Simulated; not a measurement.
CoPtO₂ (space group R-3m)

```
CELL_PARAMETERS angstrom
      1.40460     0.81095     5.90358
     -1.40460     0.81095     5.90358
      0.00000    -1.62189     5.90358
ATOMIC_POSITIONS crystal
  Co 0.50000 0.50000 0.50000
  Pt 0.00000 0.00000 0.00000
  O  0.11224 0.11224 0.11224
  O  0.88776 0.88776 0.88776
```

The slice is a (0001) plane (indices of the conventional cell) through the point (0.000, 0.000, 0.000) (fractional), spanned by u = [1 0 -1] and v = [-1 2 -1] in vectors of this cell: u (2.81 Å) and v (4.87 Å, at 90° to u). It covers one period; positions are fractions (u, v).

Computed with PBEsol (plane waves to 420 eV, PAW, scalar-relativistic). k mesh 15×15×15. Near the nuclei the fields are pseudised (PAW); where an atom keeps semicore shells as valence, they peak there. CoPtO2 is run without spin polarisation and with no Hubbard U. CoPtO2 was relaxed with its symmetry unable to fall. Spin-orbit coupling is left out, though Pt is heavy. The relaxation of CoPtO2 began in P1 and ended in this group. This structure of CoPtO2 comes from the Materials Project and wasn't matched to a measured cell, so whether it has been observed is unchecked.

Three fields on this plane, each scaled to ten steps between its own extremes (0 low, 9 high; the total valence density on a logarithmic scale, the potential cut 8 eV below its top; x marks points blanked near nuclei; v = 0 in the bottom row):

Map A
```
|xxxxxx0157510xxxxx|
|xxxxx002676200xxxx|
|xxxxx004787400xxxx|
|xxxx00268986200xxx|
|xx000058999850000x|
|000014789998741000|
|001356788888765310|
|556677665556677665|
|888765310001356788|
|998741000000014789|
|99850000xxx0000589|
|986200xxxxxxx00268|
|87400xxxxxxxxx0047|
|76200xxxxxxxxx0026|
|7510xxxxxxxxxxx015|
|7500xxxxxxxxxxx005|
|7510xxxxxxxxxxx015|
|76200xxxxxxxxx0026|
|87400xxxxxxxxx0047|
|986200xxxxxxx00268|
|99850000xxx0000589|
|998741000000014789|
|888765310001356788|
|556677665556677665|
|001356788888765310|
|000014789998741000|
|xx000058999850000x|
|xxxx00268986200xxx|
|xxxxx004787400xxxx|
|xxxxx002676200xxxx|
|xxxxxx0157510xxxxx|
|xxxxxx0057500xxxxx|
```

Map B
```
|xxxxxx4112114xxxxx|
|xxxxx920121029xxxx|
|xxxxx510010015xxxx|
|xxxx72000100027xxx|
|xx963000000000369x|
|543210111011101234|
|000012210001221000|
|000122100000122100|
|001221000000012210|
|011101234543210111|
|00000369xxx9630000|
|100027xxxxxxx72000|
|10015xxxxxxxxx5100|
|21029xxxxxxxxx9201|
|2114xxxxxxxxxxx411|
|2114xxxxxxxxxxx411|
|2114xxxxxxxxxxx411|
|21029xxxxxxxxx9201|
|10015xxxxxxxxx5100|
|100027xxxxxxx72000|
|00000369xxx9630000|
|011101234543210111|
|001221000000012210|
|000122100000122100|
|000012210001221000|
|543210111011101234|
|xx963000000000369x|
|xxxx72000100027xxx|
|xxxxx510010015xxxx|
|xxxxx920121029xxxx|
|xxxxxx4112114xxxxx|
|xxxxxx4112114xxxxx|
```

Map C
```
|xxxxxx6321236xxxxx|
|xxxxx963111369xxxx|
|xxxxx742101247xxxx|
|xxxx85310001358xxx|
|xx986421000124689x|
|776532100000123567|
|443321100000112334|
|221111112221111112|
|000112334443321100|
|000123567776532100|
|00124689xxx9864210|
|001358xxxxxxx85310|
|01247xxxxxxxxx7421|
|11369xxxxxxxxx9631|
|1236xxxxxxxxxxx632|
|1247xxxxxxxxxxx742|
|1236xxxxxxxxxxx632|
|11369xxxxxxxxx9631|
|01247xxxxxxxxx7421|
|001358xxxxxxx85310|
|00124689xxx9864210|
|000123567776532100|
|000112334443321100|
|221111112221111112|
|443321100000112334|
|776532100000123567|
|xx986421000124689x|
|xxxx85310001358xxx|
|xxxxx742101247xxxx|
|xxxxx963111369xxxx|
|xxxxxx6321236xxxxx|
|xxxxxx7421247xxxxx|
```

### Question
Assign the maps to these fields: electron localisation function (ELF); valence electron density; electrostatic potential energy of an electron, from the cell's mean.

### Answer
A is the electrostatic potential energy of an electron, from the cell's mean; B is the electron localisation function (ELF); C is the valence electron density.
